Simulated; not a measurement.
**Ti2GeS: competing structures**

These are results of DFT PBE, scalar-relativistic, plane waves, PAW, not measurements. Settings: cutoff 420 eV, Γ-centred meshes spaced at most about 0.3 Å⁻¹, and about 0.25 Å⁻¹ or finer for metals (2π included), Gaussian smearing. No spin polarisation.

Formation energies are uncorrected and refer to the elements' standard structures at the same level.

Temperature and zero-point effects are left out. Larger cells and other orderings weren't all tried, so the list isn't exhaustive. The reference form of S is held partly by dispersion forces, which this level lacks.

Invented guesses were relaxed alike, and ends that match in structure were merged. ΔE counts from the first row. Coordination counts Ge or S atoms around Ti (for each partner element, those within 1.25 times its shortest distance or 1.15 times the sum of covalent radii, where it is the nearest in units of that sum or under 1.3). The ends were matched against large subsets of the Crystallography Open Database and the Materials Project, so a missing match doesn't prove that a structure is unreported.

| # | reached from | type and space group | atoms | Å³/atom | coordination | ΔE (meV/atom) | gap on mesh (eV) | in databases |
| --- | --- | --- | --- | --- | --- | --- | --- | --- |
| 1 | Cr2GaC type (P6_3/mmc) | P6_3/mmc (No. 194) | 8 | 16.2 | Ti 6 | 0 | 0.00 | no match |
| 2 | random cell | P-6m2 (No. 187) | 4 | 15.7 | Ti 6 | 16 | 0.00 | no match |
| 3 | Nb2GeC type (P6_3/mmc) | P6_3/mmc (No. 194) | 8 | 16.4 | Ti 6 | 61 | 0.00 | no match |
| 4 | random cell | P-6m2 (No. 187) | 4 | 16.6 | Ti 6 | 74 | 0.00 | no match |
| 5 | random cell | P4/mmm (No. 123) | 4 | 16.4 | Ti 6 | 125 | 0.00 | no match |
| 6 | Ti2CuNi type (Pmm2) | Pmm2 (No. 25) | 4 | 16.4 | Ti 6 | 138 | 0.00 | no match |

The lowest: Space group P6_3/mmc (No. 194), hexagonal, a = 3.507 Å, c = 12.138 Å. Ti has 3 S at 2.41 Å and 3 Ge at 2.66 Å; Ge is surrounded by 6 Ti at 2.66 Å; around S lie 6 Ti at 2.41 Å. Its energy over the elements is −0.98 eV/atom. A negative formation energy is needed for stability but isn't enough: competing phases decide. An observed structure of this formula, if there is one, may be missing.

```cif
data_structure
_symmetry_space_group_name_H-M 'P6_3/mmc'
_symmetry_Int_Tables_number 194
_cell_length_a 3.5069
_cell_length_b 3.5069
_cell_length_c 12.1377
_cell_angle_alpha 90.000
_cell_angle_beta 90.000
_cell_angle_gamma 120.000
_cell_volume 129.27
loop_
_atom_site_label
_atom_site_type_symbol
_atom_site_symmetry_multiplicity
_atom_site_Wyckoff_symbol
_atom_site_fract_x
_atom_site_fract_y
_atom_site_fract_z
_atom_site_occupancy
Ti1 Ti 4 f 0.33333 0.66667 0.10822 1
Ge1 Ge 2 d 0.33333 0.66667 0.75000 1
S1 S 2 a 0.00000 0.00000 0.50000 1
```

The second: Space group P-6m2 (No. 187), hexagonal, a = 3.148 Å, c = 7.315 Å. Ti is surrounded by 3 S at 2.44 Å and 3 Ge at 2.73 Å; Ge is surrounded by 6 Ti at 2.73 Å and 6 Ge at 3.15 Å; S has 6 Ti at 2.44 Å. Counting Ge or S atoms around Ti, the first and the second both have Ti 6. Cells relaxed within their symmetry can be saddle points.

```
CELL_PARAMETERS angstrom
3.14794 0.00000 0.00000
-1.57397 2.72620 0.00000
0.00000 0.00000 7.31519
ATOMIC_POSITIONS crystal
Ti 0.33333 0.66667 0.27805
Ti 0.33333 0.66667 0.72195
Ge 0.66667 0.33333 0.00000
S 0.00000 0.00000 0.50000
```

Some candidate types were left out of the draw beforehand, so a known form may be missing.
